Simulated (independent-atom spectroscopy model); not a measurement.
Model calculation of the angle-resolved photoelectron peak ratio of a uniform film on a substrate, with effective attenuation lengths from TPP-2M inelastic mean free paths (nominal band gaps) corrected for elastic scattering by the single-scattering albedo, Dirac-Hartree-Slater cross sections, magic-angle geometry in the dipole approximation. Angles are from the surface normal. Film MgF₂ (2.99 g/cm³) on Si (2.33 g/cm³), photon energy 5414.7 eV, peaks Mg 1s (film) and Si 1s (substrate).

Attenuation lengths: 8.90 nm for the film peak in the film, 7.88 nm for the substrate peak in the film and 6.42 nm in the substrate.

Q: The model is R = R∞·[1 − exp(−d/(L_f cos θ))]/exp(−d/(L_s cos θ)), with L_f and L_s the lengths of the film and substrate peaks in the film, and R∞ = 0.4490 the ratio of the two bulk signals. How thick is the film?

```csv
emission angle (°),film/substrate ratio
0,0.335
10,0.342
20,0.364
30,0.408
40,0.488
45,0.550
50,0.637
55,0.765
```

A: d = 4.7 nm. At normal emission 1 − exp(−d/L_f) = 0.410 and exp(−d/L_s) = 0.551, which gives R ≈ 0.335.
